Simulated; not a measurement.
NbCuN2:
```xyz
4
Lattice="1.5725 0.9079 5.7816 -1.5725 0.9079 5.7816 0.0000 -1.8158 5.7816" Properties=species:S:1:pos:R:3 pbc="T T T"
Nb     0.0000     0.0000     8.6724
Cu     0.0000     0.0000     0.0000
N      0.0000     0.0000     1.8340
N      0.0000     0.0000    15.5108
```

Relaxed with r²SCAN.

### Question
Give charges and volumes of the independent atoms from Bader basins, DFT-r²SCAN with PAW potentials.

### Answer


| atom | Bader charge (e) | Bader volume (Å³) |
|---|---|---|
| Nb1 | +2.48 | 9.8 |
| Cu2 | +0.59 | 14.9 |
| N3 | -1.53 | 12.4 |

Space group R-3m. The start of the workflow was typed in or built on a structure type; neither database checked (COD, Materials Project) lists it. Its standing as an ambient phase is unchecked. The r²SCAN relaxation kept the symmetry of its start; its stability against distortions is not shown here. The workflow began spin-polarised and lost its moments.

Potentials: the earlier of the program's two PAW sets. The files were generated under PBE; for other functionals the program regenerates the frozen cores, and for LDA and PBEsol the local potential too.
